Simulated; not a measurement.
Relaxed-ion elastic tensor of NiCl2 in space group R-3m (No. 166; Ni on 3a, Cl on 6c) in GPa (Voigt order), plane-wave PAW PBEsol; density 3.47 g/cm³, 20.70 Å³ per atom.

```
93.5  25.4   1.4  -0.2   0.0   0.0
25.4  93.5   1.4   0.2   0.0   0.0
 1.4   1.4   3.6   0.0   0.0   0.0
-0.2   0.2   0.0   0.9   0.0   0.0
 0.0   0.0   0.0   0.0   0.9  -0.2
 0.0   0.0   0.0   0.0  -0.2  34.0
```

Problem. Is the crystal mechanically stable?

Solution. On the edge, within the error: the smallest eigenvalue of C is 0.9 GPa.

Problem. Work out the Voigt and Reuss bounds. Is their mean of use?

Solution. K_V = 27.4, K_R = 3.5; G_V = 18.0, G_R = 1.9 GPa. The bounds lie so far apart that a Hill average or a Debye temperature from it would say little.

The first step of the workflow began from a Materials Project structure, measured or hypothetical; the Crystallography Open Database files this formula in space group No. 166, but the cells were not matched. Its standing as an ambient phase is unchecked. The cell was relaxed with PBEsol under the symmetry of its start; of distortions, only those at the zone centre were tested. The final state is ferromagnetic, chosen from 4 collinear starts compared on coarse meshes (ties went to the first, and starts can fall back to one state), not a proven ground state. No Hubbard U is applied. A crystal of weakly bound layers computed without a dispersion correction: the cell and the soft elastic constants depend strongly on that.

Potentials: the later of the program's two PAW sets.
